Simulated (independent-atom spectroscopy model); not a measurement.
## CuH₆N₂Cl₂: electron backscattering and penetration

Material: CuH₆N₂Cl₂, density 2.319 g/cm³ (from a DFT-relaxed cell). Monte Carlo simulation with 6000 electron tracks, free-atom Dirac elastic cross sections and the Joy-Luo stopping power; no straggling, secondaries or channelling.

Beam tilt 45° from the normal.

| beam (keV) | backscatter coefficient | mean exit energy / beam energy | depth holding 99 % of tracks (nm) | median deposition depth (nm) | radius holding 90 % of exits (nm) |
| --- | --- | --- | --- | --- | --- |
| 2 | 0.29 | 0.66 | 79 | 23 | 49 |
| 5 | 0.30 | 0.67 | 330 | 99 | 220 |
| 20 | 0.32 | 0.68 | 3400 | 1000 | 2400 |

Run: 0.55 s of CPU time on 1 thread of Intel(R) Xeon(R) Processor @ 2.60GHz (shared host), peak memory 0.87 GiB.
